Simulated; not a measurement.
AgCl (rock salt, space group No. 225) at seven volumes, the unnamed program at the PBE level (PAW), shape and atoms relaxed at each. One row is withheld.

```tsv
V (Å³/atom)	P (GPa)
20.099	5.07
20.762	3.05
21.425	1.39
22.087	0.00
22.750	-1.14
23.412	-2.09
24.075	?
```

Question: Fit the shown pressures and predict the withheld one.

Answer: P = (3/2)B₀(x^(7/2) − x^(5/2))[1 + (3/4)(B′ − 4)(x − 1)] with x = (V₀/V)^(2/3). Least squares on the six rows gives V₀ = 22.089 Å³/atom, B₀ = 41.9 GPa, B′ = 5.27. At V = 24.075, x = 0.9442 and P = -2.88 GPa. The run itself gave -2.88 GPa.

Space group Fm-3m (rock salt). The cell was relaxed with PBE under the symmetry of its start. No spin polarisation was allowed.

Potentials: the later of the program's two PAW sets.
